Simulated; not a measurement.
Task: Each is relaxed and computed with r²SCAN (plane waves, PAW). Which is the only metal?
A. GaSb, zinc blende
B. AlInSb2, P-4m2 (Al on 1a, In on 1c, Sb on 2g)
C. Ca6Sb2PN, Fm-3m (Ca on 24e, Sb on 8c, P on 4a, N on 4b)
D. Sb2Au, fluorite or antifluorite type

Result: D, Sb2Au, fluorite or antifluorite type. Sb2Au: metal; Ca6Sb2PN: gap 0.97 eV (direct); AlInSb2: gap 0.95 eV (direct); GaSb: gap 0.42 eV (direct). Typed or built starts, not in the databases checked: Ca6Sb2PN, Fm-3m (Ca on 24e, Sb on 8c, P on 4a, N on 4b). Standing as an ambient phase not checked: Sb2Au, fluorite or antifluorite type; AlInSb2, P-4m2 (Al on 1a, In on 1c, Sb on 2g). Perhaps ordered models of mixed-site phases: AlInSb2, P-4m2 (Al on 1a, In on 1c, Sb on 2g). Unstable at this level: Sb2Au, fluorite or antifluorite type. All cells were relaxed under the symmetry of their starts (and spin orders); stability against distortions was not tested throughout. Scalar-relativistic: spin–orbit coupling is off unless named, which matters more the heavier the elements.

Potentials: the later of the program's two PAW sets.
